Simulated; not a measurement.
Input:

Input:
```yaml
crystal:
  lattice:
    - [3.9708313998, 0.0, 0.0]
    - [-1.9854156999, 3.4388408664, 0.0]
    - [0.0, 0.0, 5.53437]
  atoms:
    - { symbol: In, position: [0.0, 0.0, 0.0] }
    - { symbol: In, position: [0.0, 0.0, 0.5] }
    - { symbol: P, position: [0.3333333333, 0.6666666667, 0.25] }
    - { symbol: P, position: [0.6666666667, 0.3333333333, 0.75] }
kpoints:
  mp_grid: { grid: [7, 7, 5] }
hamiltonian:
  xc: r2scan
  pseudopotentials: { paw: { folder: ./paw }, kind: paw }
scf:
  occupations: { method: gaussian, width: 0.05 }
relax:
  f_tol: 0.02
  max_steps: 150
  cell: {}
output: { eigenvalues: true }
```

Output (shortened):

```
Pseudopotential: In, paw, valence charge 13
Pseudopotential: P, paw, valence charge 5
Functional definition: r2SCAN
Crystal: 4 atoms, lattice volume = 75.572 Å³
Basis set: ecut = 500 eV, 1911 PW (Γ), exchange–correlation on 120×120×180 points (64 copies of the dense FFT grid, shifted against one another)
Bands: 22, of which v1, the nominal top of the filled ones, is band 18 counted from 1 (17 counted from 0)
Symmetry: 24 space group operations
Space group: P63/mmc (ITA 194), of the structure as read, at distance tolerance 4.2e-5 Å
k-points: 24 of 245
SCF 1 converged in 7 iterations: F = -12741.044167 eV  dr2 = 3.26e-8
relax step   1: F+E_penalty+E_count = -12741.04416656 eV  Δ(F+E_penalty+E_count) = +0.000e0 eV  max|allowed force component| = 2.220e-16 eV/Å  Δτ_max = 0.0000 Å  P = +15.705 GPa  Ω = 75.572 Å³  (7 SCF iters, dr2 threshold 1.00e-7 eV, accepted)
Crystal: 4 atoms, lattice volume = 80.425 Å³
Basis set: ecut = 500 eV, 2043 PW (Γ), exchange–correlation on 120×120×180 points (64 copies of the dense FFT grid, shifted against one another)
SCF 2 converged in 9 iterations: F = -12741.665151 eV  dr2 = 1.74e-7
relax step   2: F+E_penalty+E_count = -12741.66515070 eV  Δ(F+E_penalty+E_count) = -6.210e-1 eV  max|allowed force component| = 1.804e-16 eV/Å  Δτ_max = 0.0000 Å  P = +6.853 GPa  Ω = 80.425 Å³  energy of the carried Pulay correction = -3.160e-4 eV  (9 SCF …
Crystal: 4 atoms, lattice volume = 83.107 Å³
Basis set: ecut = 500 eV, 2129 PW (Γ), exchange–correlation on 120×120×180 points (64 copies of the dense FFT grid, shifted against one another)
SCF 3 converged in 8 iterations: F = -12742.007437 eV  dr2 = 9.88e-8
relax step   3: F+E_penalty+E_count = -12742.00743655 eV  Δ(F+E_penalty+E_count) = -3.423e-1 eV  max|allowed force component| = 9.252e-17 eV/Å  Δτ_max = 0.0000 Å  P = +2.520 GPa  Ω = 83.107 Å³  energy of the carried Pulay correction = -4.781e-4 eV  (8 SCF …
Crystal: 4 atoms, lattice volume = 84.121 Å³
Basis set: ecut = 500 eV, 2117 PW (Γ), exchange–correlation on 120×120×180 points (64 copies of the dense FFT grid, shifted against one another)
SCF 4 converged in 6 iterations: F = -12742.196022 eV  dr2 = 3.88e-7
relax step   4: F+E_penalty+E_count = -12742.19602241 eV  Δ(F+E_penalty+E_count) = -1.886e-1 eV  max|allowed force component| = 2.776e-16 eV/Å  Δτ_max = 0.0000 Å  P = +0.554 GPa  Ω = 84.121 Å³  energy of the carried Pulay correction = -5.326e-4 eV  (6 SCF …
Crystal: 4 atoms, lattice volume = 84.068 Å³
Basis set: ecut = 500 eV, 2057 PW (Γ), exchange–correlation on 120×120×180 points (64 copies of the dense FFT grid, shifted against one another)
SCF 5 converged in 6 iterations: F = -12742.243148 eV  dr2 = 1.06e-7
relax step   5: F+E_penalty+E_count = -12742.24314753 eV  Δ(F+E_penalty+E_count) = -4.713e-2 eV  max|allowed force component| = 1.619e-16 eV/Å  Δτ_max = 0.0000 Å  P = +0.296 GPa  Ω = 84.068 Å³  energy of the carried Pulay correction = -5.233e-4 eV  (6 SCF …
Crystal: 4 atoms, lattice volume = 84.463 Å³
Basis set: ecut = 500 eV, 2071 PW (Γ), exchange–correlation on 120×120×180 points (64 copies of the dense FFT grid, shifted against one another)
SCF 6 converged in 5 iterations: F = -12742.244338 eV  dr2 = 3.81e-7
relax step   6: F+E_penalty+E_count = -12742.24433847 eV  Δ(F+E_penalty+E_count) = -1.191e-3 eV  max|allowed force component| = 5.089e-17 eV/Å  Δτ_max = 0.0000 Å  P = -0.216 GPa  Ω = 84.463 Å³  energy of the carried Pulay correction = -5.455e-4 eV  (5 SCF …
Crystal: 4 atoms, lattice volume = 84.295 Å³
SCF 7 converged in 4 iterations: F = -12742.244997 eV  dr2 = 3.02e-7
relax step   7: F+E_penalty+E_count = -12742.24499660 eV  Δ(F+E_penalty+E_count) = -6.581e-4 eV  max|allowed force component| = 2.405e-16 eV/Å  Δτ_max = 0.0000 Å  P = -0.009 GPa  Ω = 84.295 Å³  energy of the carried Pulay correction = -5.359e-4 eV  (4 SCF …
Crystal: 4 atoms, lattice volume = 84.295 Å³
Basis set: ecut = 500 eV, 2071 PW (Γ), exchange–correlation on 120×120×200 points (64 copies of the dense FFT grid, shifted against one another)
SCF 8 converged in 7 iterations: F = -12742.246334 eV  dr2 = 2.08e-12
relax step   8: F+E_penalty+E_count = -12742.24633401 eV  Δ(F+E_penalty+E_count) = -1.337e-3 eV  max|allowed force component| = 1.758e-16 eV/Å  Δτ_max = 0.0000 Å  P = +0.002 GPa  Ω = 84.295 Å³  stress off target by 1.78e-2 GPa  SCF on the basis re-selected at …
SCF converged after 7 iterations
Free energy (F): -12742.246334 eV
Harris-Foulkes:  -12742.246334 eV  (|F-HF|=1.82e-12)
Internal energy: -12742.244669 eV  (E = F + TS)
E sigma→0 (E₀):  -12742.245501 eV
Entropy (-TS):   -0.001665 eV (-0.416 meV/atom)
Fermi energy:    9.405343 eV
--- Per-component energies (eV) ---
  E_band       = -41.613463
  E_kinetic    = 572.001164
  E_local      = -2291.725782  (includes V_loc(G=0)·N_el)
  E_nonlocal   = 719.657315
  E_hartree    = 924.859833
  E_xc         = -398.166130
  E_vxc        = -317.703457  (∫ρ·V_xc dr)
  E_paw        = -9604.934787  (= ΣΔE_a)
  E_vpaw       = -591.874612  (= ΣTr[D̂ρ^β])
  E_aug_tail   = -0.000175  (compensation charges beyond the density's cutoff)
  E_vtau       = 18.312443  (kinetic-family band-sum trace: ∫τ·v_τ [+ j·A + Jᵃ·Aᵃ] dr)
  E_ewald      = -2665.685522
  E_core_change = 1.749415  (= ΣΔE_core)
  E_smearing   = -0.001665  (= −TS)
  E_closure    = 0.000000  (closes the sum)
  Σ components = -12742.246334   (vs F -12742.246334, Δ=0.00e0)
--- Forces (eV/Å), atoms counted from 1 ---
  atom   1  In     0.00000000     0.00000000     0.00000000
  atom   2  In     0.00000000     0.00000000     0.00000000
  atom   3  P      0.00000000     0.00000000     0.00000000
  atom   4  P      0.00000000     0.00000000     0.00000000
  max |Σ_I F_I| component: 3.70e-17 eV/Å
--- Stress (GPa, compression-positive) ---
       -0.005302       0.000000       0.000000
        0.000000      -0.005302       0.000000
        0.000000       0.000000       0.017751
  P = ⅓ Tr σ = 0.0024 GPa (0.024 kbar)
--- Band table (eV; the first three rows and the last of 24) ---
  k-point 0: bands = ["-5.7933", "-5.7040", "-5.7040", "-5.5990", "-5.5990", "-5.5861", "-5.5861", "-5.4829", "-5.4829", "-5.4668", "-3.3894", "-1.3776", "2.1949", "8.5676", "8.9049", "8.9049", "9.5531", "9.5531", "9.9463", "12.2717", "14.5285", "14.5285"]
  k-point 1: bands = ["-5.7607", "-5.6906", "-5.6906", "-5.6055", "-5.6055", "-5.5800", "-5.5800", "-5.4967", "-5.4967", "-5.4967", "-3.2692", "-1.7179", "2.7587", "7.3704", "8.9771", "8.9771", "9.5046", "9.5046", "10.9418", "12.3268", "14.4778", "14.4778"]
  k-point 2: bands = ["-5.6769", "-5.6583", "-5.6583", "-5.6256", "-5.6256", "-5.5762", "-5.5609", "-5.5609", "-5.5293", "-5.5293", "-2.9140", "-2.3559", "4.0560", "5.6680", "9.1585", "9.1585", "9.3620", "9.3620", "11.9699", "12.3621", "14.4707", "14.4707"]
  k-point 23: bands = ["-5.8266", "-5.7791", "-5.6662", "-5.6364", "-5.6189", "-5.5633", "-5.5466", "-5.5207", "-5.5192", "-5.4924", "-0.5207", "-0.2848", "3.1154", "3.6416", "5.2857", "5.3764", "8.0847", "8.8178", "10.2226", "11.4938", "12.8123", "12.8827"]
--- Relaxed structure (7 steps of the walk, 7 accepted, 1 SCFs on fresh bases) ---
  F+E_penalty+E_count = -12742.24633401 eV   max|allowed force component| = 1.758e-16 eV/Å   (the final SCF, on the basis selected at the relaxed cell)
  cell:  # Å, volume = 84.2949 Å³
    - [3.8449575660060797, 0.0, 0.0]
    - [-1.9224787830030399, 3.329830928634448, 0.0]
    - [0.0, 0.0, 6.5839639024826875]
  atoms:
    - { symbol: In, position: [0.0, 0.0, 0.0] }
    - { symbol: In, position: [0.0, 0.0, 0.49999999999999994] }
    - { symbol: P, position: [0.3333333333333333, 0.6666666666666666, 0.24999999999999997] }
    - { symbol: P, position: [0.6666666666666665, 0.3333333333333333, 0.75] }
```

Cost: roughly 90 core-seconds on shared cores.

Space group P6_3/mmc (NiAs type). The start of the workflow was typed in or built on a structure type; neither database checked (COD, Materials Project) lists it. It is not the phase usual at ambient conditions (space group No. 216). The cell was relaxed with r²SCAN under the symmetry of its start; whether a distortion lowers the energy is not shown. Scalar-relativistic: spin–orbit coupling is off unless named, which matters more the heavier the elements.

Potentials: the earlier of the program's two PAW sets. The files were generated under PBE; for other functionals the program regenerates the frozen cores, and for LDA and PBEsol the local potential too.

The program is a plane-wave DFT code.
